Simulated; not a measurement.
YC (rock salt, Fm-3m) at seven volumes, PBEsol (plane waves, PAW), scaled uniformly. One row is withheld.

```tsv
V (Å³/atom)	P (GPa)
14.498	15.22
14.976	?
15.453	4.33
15.931	0.00
16.409	-3.72
16.887	-6.92
17.365	-9.66
```

Problem. Fit the shown pressures and predict the withheld one.

Solution. P = (3/2)B₀(x^(7/2) − x^(5/2))[1 + (3/4)(B′ − 4)(x − 1)] with x = (V₀/V)^(2/3). Least squares on the six rows gives V₀ = 15.931 Å³/atom, B₀ = 133 GPa, B′ = 4.04. At V = 14.976, x = 1.0421 and P = 9.32 GPa. The run itself gave 9.36 GPa.

The start of the workflow was typed in or built on a structure type; the Crystallography Open Database copy checked does not list it. Its standing as an ambient phase is unchecked. The cell was relaxed with PBEsol under the symmetry of its start; of distortions, only those at the zone centre were tested. The run is not spin-polarised.

Potentials: the earlier of the program's two PAW sets. The files were generated under PBE; for other functionals the program regenerates the frozen cores, and for LDA and PBEsol the local potential too.
